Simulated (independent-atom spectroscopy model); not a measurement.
## Neutron scattering length density of EuIn₂Au

Material: EuIn₂Au, density 9.86 g/cm³ (from a cell in the Crystallography Open Database). Calculated from tabulated bound coherent scattering lengths (real part) and cross sections, with absorption scaled as 1/v; nuclear scattering only. The compound holds a resonant absorber, so the scattering length and the 1/v rule are uncertain.

Wavelength 1.798 Å.

| Item | Value |
| --- | --- |
| Scattering length density | 2.19 × 10⁻⁶ Å⁻² |
| Absorption coefficient | 51.5 cm⁻¹ |
| Incoherent coefficient | 0.0411 cm⁻¹ |
| N × coherent cross section (no crystal structure) | 0.185 cm⁻¹ |
| 1/e length, absorption and incoherent | 0.194 mm |
| X-ray scattering length density at Cu Kα (rₑNΣf₁, Henke) | 65.7 × 10⁻⁶ Å⁻² |
